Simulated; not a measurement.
Problem. Free-standing sheets of Mo, flat honeycomb-type layer and FSi2, diamond (111) sheet of 2 bilayers layer are relaxed with DFT-r²SCAN+D4 with PAW potentials. Aligned at the vacuum level, what band offsets and what type of junction result?

Solution. Mo: VBM -4.93, CBM -4.50 eV; FSi2: VBM -6.61, CBM -5.30 eV. Valence offset 1.68 eV (Mo higher), conduction offset 0.80 eV (FSi2 lower): type III (broken gap).

Mismatch of the primitive lattice constants: 4.067 against 3.867 Å, 5.2 %.

Natural alignment of Kohn–Sham levels: no interface dipole, strain or quasiparticle shift.

Spin orders computed, not proven ground states: Mo, flat honeycomb-type layer antiferromagnetic. All cells were relaxed under the symmetry of their starts (and spin orders); stability against distortions was not tested throughout. Spin–orbit coupling is left out wherever it is not named. Constructed layers (a layer type filled with these elements): Mo, flat honeycomb-type layer; FSi2, diamond (111) sheet of 2 bilayers layer.

Potentials: the later of the program's two PAW sets.
